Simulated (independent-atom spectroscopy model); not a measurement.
X-ray reflectivity of WSe₂ / SiC / Zr / InP

Model calculation of the specular X-ray reflectivity by Parratt recursion with Névot-Croce roughness and Henke factors; no beam divergence or background; θ is the grazing angle of incidence, not 2θ. Photon energy 8047.8 eV; layers from the top.

```
layer  density (g/cm³)  thickness (nm)  roughness of its top (nm)
 WSe₂              9.3            2.45                       0.77
  SiC             3.06            44.7                       0.13
   Zr             5.75            30.1                       0.35
  InP             4.81       substrate                       0.39
```

```csv
θ (°),log₁₀ R
0.06,-0.01
0.07,-0.01
0.08,-0.01
0.09,-0.01
0.1,-0.02
0.11,-0.02
0.12,-0.02
0.13,-0.02
0.14,-0.02
0.15,-0.03
0.16,-0.03
0.17,-0.03
0.18,-0.03
0.19,-0.04
0.2,-0.04
0.21,-0.04
0.22,-0.05
0.23,-0.06
0.24,-0.07
0.25,-0.09
0.26,-0.18
0.27,-0.41
0.28,-0.15
0.29,-0.30
0.3,-1.22
0.31,-0.26
0.32,-0.24
0.33,-0.48
0.34,-1.70
0.35,-1.20
0.36,-0.89
0.37,-0.72
0.38,-0.69
0.39,-0.87
0.4,-1.32
0.41,-1.57
0.42,-1.28
0.43,-1.15
0.44,-1.10
0.45,-1.07
0.46,-1.10
0.47,-1.26
0.48,-1.58
0.49,-1.75
0.5,-1.49
0.51,-1.32
0.52,-1.29
0.53,-1.34
0.54,-1.43
0.55,-1.51
0.56,-1.64
0.57,-1.80
0.58,-1.84
0.59,-1.68
0.6,-1.53
0.61,-1.48
0.62,-1.55
0.63,-1.71
0.64,-1.87
0.65,-1.95
```

The reflectivity stays below one half from 0.33° on. Away from its ends the grid shows 6 minima deeper than 0.02 in log₁₀ R, and log₁₀ R is -1.9 at 0.65°.
